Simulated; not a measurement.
A distorted cell of VO$_{2}$ (rutile):

```xyz
6
Lattice="4.4851 0.0000 0.0000 0.0000 4.4851 0.0000 0.0000 0.0000 2.7959" Properties=species:S:1:pos:R:3 pbc="T T T"
V      0.0000     0.0000     0.0000
V      2.2426     2.2426     1.3979
O      1.3392     1.3392     0.0000
O      3.5818     0.9034     1.3979
O      0.9034     3.5818     1.3979
O      3.1460     3.1460     0.0000
```

Level of theory: r2SCAN (plane waves to 500 eV, PAW, scalar-relativistic). k mesh 10×10×16 (Γ-centred), Fermi-Dirac smearing 0.05 eV. Energies are smeared free energies. Compression counts positive. Relaxed VO2 ends ferromagnetic. This is a high-temperature form of VO2. VO2 is run spin-polarised and with no Hubbard U. VO2 was relaxed with its symmetry unable to fall. The magnetic order is the one the run started from; other orders were not tried.

Problem. Give the stress tensor in GPa and the pressure.

Solution. 
```
    9.7      0.0      0.0
    0.0      9.7      0.0
    0.0      0.0     10.5
```
The pressure, a third of the trace, is 9.9 GPa.

Problem. It is the relaxed cell scaled evenly to V/V₀ = 0.964, atoms relaxed where free. What is its energy relative to the relaxed cell?

Solution. 10 meV/atom.

(A scan under strain: stresses follow from slopes of the energy per volume, elastic moduli from its curvatures.)
